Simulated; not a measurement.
BaN in a hypothetical zinc-blende cell, relaxed and computed with several functionals (plane waves, PAW). No magnetic moments were set. BaN has an odd number of electrons per formula unit, so a ferromagnetic state may lie lower and shift these values.

```json
[
 {"functional": "r²SCAN", "a (Å)": "6.042", "ΔH_f (eV/atom)": "0.16", "B₀ by P(V) fit (GPa)": "41.6"},
 {"functional": "PBEsol", "a (Å)": "5.952", "ΔH_f (eV/atom)": "0.15", "B₀ by P(V) fit (GPa)": "44.2"},
 {"functional": "PBE", "a (Å)": "[?]", "ΔH_f (eV/atom)": "[?]", "B₀ by P(V) fit (GPa)": "[?]"}
]
```

### Question
Complete the blanks.

### Answer

- PBE, a (Å): 6.058
- PBE, ΔH_f (eV/atom): 0.22
- PBE, B₀ by P(V) fit (GPa): 39.7

Typed or built starts, not in the databases checked: BaN, zinc blende. All cells were relaxed under the symmetry of their starts (and spin orders); stability against distortions was not tested throughout. Spin–orbit coupling is left out wherever it is not named.

Potentials: the earlier of the program's two PAW sets. The files were generated under PBE; for other functionals the program regenerates the frozen cores, and for LDA and PBEsol the local potential too.

The program is a plane-wave DFT code.

Formation energies count from the lowest solids of the elements computed at the same level, not from gases.
